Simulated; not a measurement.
BaCd2As2 in space group P-3m1 (No. 164; Ba on 1a, Cd on 2d, As on 2d) at seven volumes, DFT-r²SCAN with PAW potentials, shape and atoms relaxed at each. One row is withheld.

```tsv
V (Å³/atom)	P (GPa)	gap on the k-mesh (eV)
25.211	5.85	0.94
26.042	3.57	0.87
26.873	1.63	0.79
27.704	0.00	0.72
28.535	-1.39	0.62
29.366	-2.57	0.53
30.197	?	?
```

**Question.** Fit the shown pressures and predict the withheld one.

**Answer.** Third-order Birch–Murnaghan: P = (3/2)B₀(x^(7/2) − x^(5/2))[1 + (3/4)(B′ − 4)(x − 1)] with x = (V₀/V)^(2/3). Least squares on the six rows gives V₀ = 27.703 Å³/atom, B₀ = 50.21 GPa, B′ = 4.49. At V = 30.197, x = 0.9442 and P = -3.57 GPa. The run itself gave -3.57 GPa.

**Question.** Do the same for the gap.

**Answer.** A parabola in y = ln(V/V₀) gives E_g = 0.71 + (-2.9)y + (-5)y² eV; at y = 0.0862 that is 0.43 eV. The run gave 0.44 eV.

The first step of the workflow began from a Materials Project structure, measured or hypothetical; the Crystallography Open Database copy checked does not list it. Whether it is the stable phase at ambient conditions was not checked. The cell was relaxed with r²SCAN under the symmetry of its start; whether a distortion lowers the energy is not shown. Scalar-relativistic: spin–orbit coupling is off unless named, which matters more the heavier the elements.

Potentials: the later of the program's two PAW sets.
